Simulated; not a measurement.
A starting guess for BC$_{7}$:

```yaml
crystal:
  lattice:
    - [3.60000, 0.00000, 0.00000]
    - [0.00000, 3.60000, 0.00000]
    - [0.00000, 0.00000, 3.60000]
  atoms:
    - { symbol: C, position: [0.50000, 0.00000, 0.00000] }
    - { symbol: C, position: [0.75000, 0.25000, 0.25000] }
    - { symbol: B, position: [0.50000, 0.50000, 0.50000] }
    - { symbol: C, position: [0.75000, 0.75000, 0.75000] }
    - { symbol: C, position: [0.00000, 0.00000, 0.50000] }
    - { symbol: C, position: [0.25000, 0.25000, 0.75000] }
    - { symbol: C, position: [0.00000, 0.50000, 0.00000] }
    - { symbol: C, position: [0.25000, 0.75000, 0.25000] }
```

### Question
What pressure and largest force component does PBEsol (plane waves, PAW) find here?

### Answer
0.4 GPa and 1.00 eV/Å.

### Question
Cell and atoms are relaxed under the start's symmetry. What changes?

### Answer
The volume grows by 0.0 % and the energy changes by -13 meV/atom; space group P-43m. Structure at the end of this first relaxation, on a coarse k-mesh:
```yaml
crystal:
  lattice:
    - [3.60020, 0.00000, 0.00000]
    - [0.00000, 3.60020, 0.00000]
    - [0.00000, 0.00000, 3.60020]
  atoms:
    - { symbol: C, position: [0.50000, 0.00000, 0.00000] }
    - { symbol: C, position: [0.75495, 0.24505, 0.24505] }
    - { symbol: B, position: [0.50000, 0.50000, 0.50000] }
    - { symbol: C, position: [0.75495, 0.75495, 0.75495] }
    - { symbol: C, position: [0.00000, 0.00000, 0.50000] }
    - { symbol: C, position: [0.24505, 0.24505, 0.75495] }
    - { symbol: C, position: [0.00000, 0.50000, 0.00000] }
    - { symbol: C, position: [0.24505, 0.75495, 0.24505] }
```

The start of the workflow was typed in or built on a structure type; the Crystallography Open Database copy checked does not list it. Whether it is the stable phase at ambient conditions was not checked. The cell was relaxed with PBEsol under the symmetry of its start; its stability against distortions is not shown here. Its formation energy is positive at this level, so the cell may be metastable or incomplete.

Potentials: the earlier of the program's two PAW sets. The files were generated under PBE; for other functionals the program regenerates the frozen cores, and for LDA and PBEsol the local potential too.
